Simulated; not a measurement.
How far is this Na2Te from the hull?

Computed with an electronic-structure code, DFT PBE, scalar-relativistic, plane waves, PAW. All cells share a 420 eV cutoff and Γ-centred k meshes spaced at most about 0.3 Å⁻¹ (2π included). No spin polarisation.

Formation energies are uncorrected and refer to the elements' standard structures at the same level.

All energies are static (0 K, no zero-point motion). These runs have no spin–orbit coupling, which can matter for Te. The reference form of Te is held partly by dispersion forces, which this level lacks.

The competitors are the elements and 2 reference phases of this chemical system (from databases or known types: Na2Te, NaTe3), relaxed at the same level; other known phases may be missing.

The candidate was reached from: close-packed anion layers stacked AB.

```cif
data_structure
_symmetry_space_group_name_H-M 'P6_3/mmc'
_symmetry_Int_Tables_number 194
_cell_length_a 5.0052
_cell_length_b 5.0052
_cell_length_c 9.2082
_cell_angle_alpha 90.000
_cell_angle_beta 90.000
_cell_angle_gamma 120.000
_cell_volume 199.78
loop_
_atom_site_label
_atom_site_type_symbol
_atom_site_symmetry_multiplicity
_atom_site_Wyckoff_symbol
_atom_site_fract_x
_atom_site_fract_y
_atom_site_fract_z
_atom_site_occupancy
Na1 Na 4 f 0.33333 0.66667 0.09282 1
Te1 Te 2 d 0.33333 0.66667 0.75000 1
```

Problem. Is it stable, and against what?

Solution. Not the lowest form: another structure of the same formula lies lower. Its formation energy is -0.805 eV/atom. The lowest competing phase at this composition is this:

```csv
phase,space group,source,share of atoms,ΔE_f (eV/atom)
Na2Te,Fm-3m (No. 225),COD,1.0000,-0.940
```

The candidate lies 135 meV/atom above this phase. The candidate matches no cell in the subsets of the Crystallography Open Database and the Materials Project at hand. It is metastable at best. Whether it is a true minimum wasn't tested by phonons.
